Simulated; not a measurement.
K3IO (anti-perovskite, Pm-3m), a = b = c = 5.134 Å, α = β = γ = 90.00°.

Relaxed with LDA.

### Question
Decompose the optical modes at the zone centre into irreducible representations, and say which are infrared and Raman allowed.

### Answer
Point group m-3m: Γ_opt = 3T1u + T2u. Infrared: T1u. Raman: none.

### Question
Assign frequencies (DFPT, the unnamed program at the LDA level (PAW); without the LO–TO term).

### Answer
T1u 75, T2u 77, T1u 133, T1u 241 cm⁻¹.

The workflow started from a Materials Project entry (that database holds measured and hypothetical structures alike); the Crystallography Open Database files this formula in space group No. 221, but the cells were not matched. Whether it is the stable phase at ambient conditions was not checked. The cell was relaxed with LDA under the symmetry of its start; phonons on a q-mesh show no instability. Scalar-relativistic: spin–orbit coupling is off unless named, which matters more the heavier the elements.

Potentials: the later of the program's two PAW sets.
